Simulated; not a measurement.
A starting guess for ZnS:

```xyz
2
Lattice="0.0000 2.7046 2.7046 2.7046 0.0000 2.7046 2.7046 2.7046 0.0000" Properties=species:S:1:pos:R:3 pbc="T T T"
S      4.0570     4.0570     4.0570
Zn     0.0000     0.0000     0.0000
```

What pressure does PBEsol in a plane-wave PAW code find here?

-2.2 GPa.

Cell and atoms are relaxed under the start's symmetry. What changes?

The volume shrinks by 2.9 % and the energy changes by -4 meV/atom; space group F-43m. Structure at the end of this first relaxation, on an 8×8×8 k-mesh:
```xyz
2
Lattice="0.0000 2.6783 2.6783 2.6783 0.0000 2.6783 2.6783 2.6783 0.0000" Properties=species:S:1:pos:R:3 pbc="T T T"
S      4.0174     4.0174     4.0174
Zn     0.0000     0.0000     0.0000
```

The PBEsol relaxation kept the symmetry of its start.

Potentials: the later of the program's two PAW sets.
